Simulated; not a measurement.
Input:

Input:
```yaml
crystal:
  lattice:
    - [4.9828760987, 0.0, 0.0]
    - [-2.4914380493, 4.3152972854, 0.0]
    - [0.0, 0.0, 16.1019544358]
  atoms:
    - { symbol: Rb, position: [0.0, 0.0, 0.0] }
    - { symbol: Rb, position: [0.0, 0.0, 0.5] }
    - { symbol: Rb, position: [0.3333333333, 0.6666666667, 0.75] }
    - { symbol: Rb, position: [0.6666666667, 0.3333333333, 0.25] }
kpoints:
  mp_grid: { grid: [10, 10, 3] }
  band_path:
    path:
      - [[0.0, 0.0, 0.0], [0.5, 0.0, 0.0], [0.3333333333, 0.3333333333, 0.0], [0.0, 0.0, 0.0], [0.0, 0.0, 0.5], [0.5, 0.0, 0.5], [0.3333333333, 0.3333333333, 0.5], [0.0, 0.0, 0.5]]  # Γ-M-K-Γ-A-L-H-A
      - [[0.5, 0.0, 0.5], [0.5, 0.0, 0.0]]  # L-M
      - [[0.3333333333, 0.3333333333, 0.5], [0.3333333333, 0.3333333333, 0.0]]  # H-K
    npoints: 12
basis: { xc_grid: 2 }
hamiltonian:
  xc: pbesol
  pseudopotentials: { paw: { folder: ./paw }, kind: paw }
scf:
  n_extra_bands: 8
  convergence: { dr2_threshold: 0.0000000001 }
  occupations: { method: gaussian, width: 0.1 }
checkpoint: { write: metal.run }
output:
  forces: true
  stress: true
  eigenvalues: true
  cutoff_correction: 700 eV
  dos:
    e_range: [-15.0, 12.0]
    de: 0.05
    nscf_kmesh: { grid: [15, 15, 4] }
    projected: { site_lists: { cell: [Rb] } }
```

Output (shortened):

```
Pseudopotential: Rb, paw, valence charge 9
Functional definition: PBEsol
Crystal: 4 atoms, lattice volume = 346.234 Å³
Basis set: ecut = 420 eV, 6791 PW (Γ), exchange–correlation on 72×72×216 points (8 copies of the dense FFT grid, shifted against one another)
Bands: 26, of which v1, the nominal top of the filled ones, is band 18 counted from 1 (17 counted from 0)
Symmetry: 24 space group operations
Space group: P63/mmc (ITA 194), of the structure as read, at distance tolerance 7.0e-5 Å
k-points: 28 of 300
SCF iter   1: F=—  HF=-12868.068904 eV  |F-HF|=—  |Δ(HF+E_count)|=         —  Δρ=2.68e-3  dr2=7.73e-2  ethr=3.10e-3  ⟨swp⟩=8.5  Hψ=3731  notcnv=0
preconditioner: auto → Kerker (q_TF=auto, 1.871 Å⁻¹)
SCF iter   2: F=—  HF=-12868.056856 eV  |F-HF|=—  |Δ(HF+E_count)|=   1.20e-2  Δρ=1.72e-3  dr2=3.61e-2  ethr=2.15e-4  ⟨swp⟩=1.7  Hψ=1196  notcnv=0  defer=4
SCF iter   3: F=—  HF=-12868.048883 eV  |F-HF|=—  |Δ(HF+E_count)|=   7.97e-3  Δρ=6.42e-4  dr2=2.85e-3  ethr=1.00e-4  ⟨swp⟩=2.3  Hψ=991  notcnv=0  defer=4
SCF iter   4: F=—  HF=-12868.049175 eV  |F-HF|=—  |Δ(HF+E_count)|=   2.93e-4  Δρ=1.46e-4  dr2=5.57e-5  ethr=7.90e-6  ⟨swp⟩=2.0  Hψ=1166  notcnv=0  defer=4
SCF iter   5: F=—  HF=-12868.049200 eV  |F-HF|=—  |Δ(HF+E_count)|=   2.42e-5  Δρ=3.66e-5  dr2=1.18e-5  ethr=1.55e-7  ⟨swp⟩=1.8  Hψ=739  notcnv=0  defer=4
SCF iter   6: F=—  HF=-12868.049210 eV  |F-HF|=—  |Δ(HF+E_count)|=   1.03e-5  Δρ=1.33e-5  dr2=1.79e-6  ethr=3.28e-8  ⟨swp⟩=1.8  Hψ=722  notcnv=0  defer=4
SCF iter   7: F=—  HF=-12868.049205 eV  |F-HF|=—  |Δ(HF+E_count)|=   4.59e-6  Δρ=3.18e-6  dr2=7.63e-8  ethr=4.97e-9  ⟨swp⟩=1.8  Hψ=722  notcnv=0  defer=4
SCF iter   8: F=—  HF=-12868.049205 eV  |F-HF|=—  |Δ(HF+E_count)|=   4.87e-8  Δρ=8.81e-7  dr2=5.95e-9  ethr=2.12e-10  ⟨swp⟩=1.9  Hψ=728  notcnv=0  defer=4
SCF iter  10: F=-12868.049205 eV  HF=-12868.049205 eV  |F-HF|=7.28e-12  |Δ(HF+E_count)|=  2.55e-10  Δρ=8.00e-8  dr2=6.43e-11  ethr=1.00e-12  ⟨swp⟩=9.9  Hψ=4116  notcnv=0
SCF 1 converged in 10 iterations: F = -12868.049205 eV  dr2 = 6.43e-11
NSCF: frozen V_eff on 111 k-points
NSCF: frozen V_eff on 81 k-points
SCF converged after 10 iterations
Free energy (F): -12868.049205 eV
Harris-Foulkes:  -12868.049205 eV  (|F-HF|=7.28e-12)
Internal energy: -12868.032042 eV  (E = F + TS)
E sigma→0 (E₀):  -12868.040624 eV
Entropy (-TS):   -0.017163 eV (-4.291 meV/atom)
Estimated correction to a cutoff of 700 eV: -0.000188 eV
Fermi energy:    2.083739 eV
--- Per-component energies (eV) ---
  E_band       = -467.736089
  E_kinetic    = 716.554107
  E_local      = -2811.282904  (includes V_loc(G=0)·N_el)
  E_nonlocal   = 758.402812
  E_hartree    = 770.374115
  E_xc         = -485.245592
  E_vxc        = -506.598642  (∫ρ·V_xc dr)
  E_paw        = -10294.257800  (= ΣΔE_a)
  E_vpaw       = -165.559713  (= ΣTr[D̂ρ^β])
  E_aug_tail   = -0.000073  (compensation charges beyond the density's cutoff)
  E_ewald      = -1523.071391
  E_core_change = 0.494685  (= ΣΔE_core)
  E_smearing   = -0.017163  (= −TS)
  E_closure    =  0.000000  (closes the sum)
  Σ components = -12868.049205   (vs F -12868.049205, Δ=0.00e0)
  [band-id]    e_kinetic+e_local+e_nonlocal+2·e_hartree+e_vxc+e_vpaw+e_augmentation_tail = -467.736185   (vs E_band -467.736089, Δ=-9.56e-5)
--- Forces (eV/Å), atoms counted from 1 ---
  atom   1  Rb     0.00000000     0.00000000     0.00000000
  atom   2  Rb     0.00000000     0.00000000     0.00000000
  atom   3  Rb     0.00000000     0.00000000     0.00000000
  atom   4  Rb     0.00000000     0.00000000     0.00000000
  max |Σ_I F_I| component: 2.31e-18 eV/Å
--- Stress (GPa, compression-positive) ---
        0.001879       0.000000       0.000000
        0.000000       0.001879       0.000000
        0.000000       0.000000       0.001890
  P = ⅓ Tr σ = 0.0019 GPa (0.019 kbar)
--- Band table (eV; the first three rows and the last of 28) ---
  k-point 0: bands = ["-26.7206", "-26.7184", "-26.7177", "-26.7154", "-10.8764", "-10.8195", "-10.8182", "-10.7775", "-10.7775", "-10.7695", "-10.7695", "-10.7692", "-10.7692", "-10.7611", "-10.7611", "-10.7597", "0.0577", "0.7674", "0.7680", "2.2488", …
  k-point 1: bands = ["-26.7203", "-26.7193", "-26.7167", "-26.7158", "-10.8687", "-10.8478", "-10.7895", "-10.7764", "-10.7764", "-10.7734", "-10.7734", "-10.7677", "-10.7652", "-10.7652", "-10.7622", "-10.7622", "0.1404", "0.3826", "1.2672", "1.8336", …
  k-point 2: bands = ["-26.7202", "-26.7181", "-26.7174", "-26.7152", "-10.8727", "-10.8208", "-10.8196", "-10.7853", "-10.7801", "-10.7753", "-10.7748", "-10.7714", "-10.7711", "-10.7692", "-10.7623", "-10.7611", "0.1609", "0.8631", "0.8637", "2.3600", …
  k-point 27: bands = ["-26.7150", "-26.7150", "-26.7142", "-26.7142", "-10.8512", "-10.8488", "-10.8477", "-10.8395", "-10.8288", "-10.8264", "-10.8180", "-10.8135", "-10.7982", "-10.7907", "-10.7868", "-10.7835", "2.4806", "2.6412", "3.0583", "3.1081", …
```

Cost: about 60 core-seconds (a rough figure) on shared cores.

Space group P6_3/mmc (dhcp (α-La type)). The first step of the workflow began from a Materials Project structure, measured or hypothetical; the Crystallography Open Database copy checked does not list it. It is not the phase usual at ambient conditions (space group No. 229). The PBEsol relaxation kept the symmetry of its start; its stability against distortions is not shown here. Scalar-relativistic: spin–orbit coupling is off unless named, which matters more the heavier the elements.

Potentials: the earlier of the program's two PAW sets. The files were generated under PBE; for other functionals the program regenerates the frozen cores, and for LDA and PBEsol the local potential too.

The program is a plane-wave DFT code.
